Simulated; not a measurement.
**Relaxing OsRuO4**

Method: DFT PBE, scalar-relativistic, plane waves, PAW. Settings: 420 eV cutoff, 8×8×8 k-mesh, Gaussian smearing of 0.10 eV, no spin polarisation.

What was changed: 2 of 4 Ru sites taken by Os, cell and atoms relaxed.

Spin–orbit coupling is left out, which can shift energies with elements as heavy as these.

Command:

```bash
dft run input.yaml --threads 2 --pin off --max-ram 5120MiB --backend cpu --events-out ev --progress --plain --runs-dir out
```

Input:

```yaml
crystal:
  lattice:
    - [0.0, 4.5161685979, -3.1620844507]
    - [0.0, -4.5161685979, -3.1620844507]
    - [-4.5161685979, 0.0, 3.1620844507]
  atoms:
    - { symbol: Ru, position: [0.0, 0.0, 1.0] }
    - { symbol: Ru, position: [0.5, 0.5, 1.0] }
    - { symbol: Os, position: [0.25, 0.75, 0.5] }
    - { symbol: Os, position: [0.75, 0.25, 0.5] }
    - { symbol: O, position: [0.5, 0.1930764282, 0.6930764282] }
    - { symbol: O, position: [0.0, 0.6930764282, 0.6930764282] }
    - { symbol: O, position: [0.5569235718, 0.75, 0.8069235718] }
    - { symbol: O, position: [0.0569235718, 0.25, 0.8069235718] }
    - { symbol: O, position: [0.5, 0.8069235718, 0.3069235718] }
    - { symbol: O, position: [0.0, 0.3069235718, 0.3069235718] }
    - { symbol: O, position: [0.9430764282, 0.75, 0.1930764282] }
    - { symbol: O, position: [0.4430764282, 0.25, 0.1930764282] }
basis:
  ecutwfc: 420
kpoints:
  mp_grid: { grid: [8, 8, 8] }
hamiltonian:
  xc: pbe
scf:
  occupations: { method: gaussian, width: 0.1 }
output:
  forces: true
  stress: true
  eigenvalues: true
relax:
  adjacent_minimum: "off"
  f_tol: 0.015
  max_steps: 60
  cell: { stress_tol: 0.15 }
```

F is the free energy. Steps run on the plane waves of an earlier cell, but the last one, and at times one on the way, on a freshly chosen basis, so a repeated geometry can differ a little in energy.

Steps:

```csv
step,F − F(1) (eV),largest force component (eV/Å),V (Å³/atom),P (GPa)
1,0.0000,0.490,10.749,-0.03
2,-0.0514,0.209,10.748,0.32
3,-0.0604,0.002,10.781,-0.23
4,-0.0612,0.004,10.768,0.14
5,-0.0610,0.000,10.773,0.00
6,-0.0624,0.000,10.773,0.02
```

Relaxed structure:

```
CELL_PARAMETERS angstrom
0.01238 4.52112 -3.16224
-0.01238 -4.52112 -3.16224
-4.52112 -0.01238 3.16224
ATOMIC_POSITIONS crystal
Ru 0.00000 0.00000 0.00000
Ru 0.50000 0.50000 0.00000
Os 0.25000 0.75000 0.50000
Os 0.75000 0.25000 0.50000
O 0.50000 0.19020 0.69020
O 0.00000 0.69020 0.69020
O 0.55281 0.75000 0.80281
O 0.05281 0.25000 0.80281
O 0.50000 0.80980 0.30980
O 0.00000 0.30980 0.30980
O 0.94719 0.75000 0.19719
O 0.44719 0.25000 0.19719
```

It takes space group Cmmm (No. 65, orthorhombic). Conventional cell: a = 6.376 Å, b = 6.411 Å, c = 3.162 Å, α = 90.00°, β = 90.00°, γ = 90.00°. Ru (site symmetry mmm) has 6 O at 1.99 to 2.02 Å as nearest neighbours. Os (site symmetry mmm) has 6 O at 1.93 to 2.00 Å as nearest neighbours. Around O (site symmetry m2m) lie 1 Ru at 1.99 Å and 2 Os at 2.00 Å. O (site symmetry 2mm) is surrounded by 1 Os at 1.93 Å and 2 Ru at 2.02 Å.

The run converged. Time: 2.3 min on 2 threads of Arm Neoverse V1 (shared host), peak memory 0.88 GiB.